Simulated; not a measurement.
## Property card for two-dimensional In2OS2

In$_{2}$OS$_{2}$:
```
CELL_PARAMETERS angstrom
      3.64685     0.00000     0.00000
     -1.82342     3.15826     0.00000
      0.00000     0.00000    38.00000
ATOMIC_POSITIONS crystal
  O  0.33333 0.66667 0.42141
  In 0.66667 0.33333 0.43561
  S  0.66667 0.33333 0.49948
  In 0.00000 0.00000 0.54278
  S  0.33333 0.66667 0.57859
```
Free-standing layer in the xy plane with vacuum along z and no interaction between images.

Method: the unnamed program at the r²SCAN+D4 level (PAW). Lattice and atoms are relaxed at this level; other levels are named.

**Structure**

```
Property                                     Value
-------------------------------------  -----------
In-plane lattice                       a = 3.647 Å
Distance between the outermost nuclei       5.97 Å
```

**Electronic structure**

```
Property                                                                                     Result
-----------------------------------------  --------------------------------------------------------
Electronic character                                                                       metallic
Work function                              7.02 from the upper, 4.45 eV from the lower vacuum level
Step of the vacuum level across the layer                                                   2.57 eV
Gap with spin–orbit coupling                                                                   none
```

**Charges**

```
Item                                                    Value
-------------  ----------------------------------------------
Bader charges  O -1.25, In +1.43 to +1.63, S -0.99 to -0.83 e
```

Space group P3m1 (polar In2Se3 (zinc-blende-like, planes O-In-S-In-S)-type). The layer was typed in or built on a layer type; whether it exists free-standing was not checked. The cell was relaxed with r²SCAN+D4 under the symmetry of its start; whether a distortion lowers the energy is not shown. Spin–orbit coupling is left out wherever it is not named.

Potentials: the later of the program's two PAW sets.
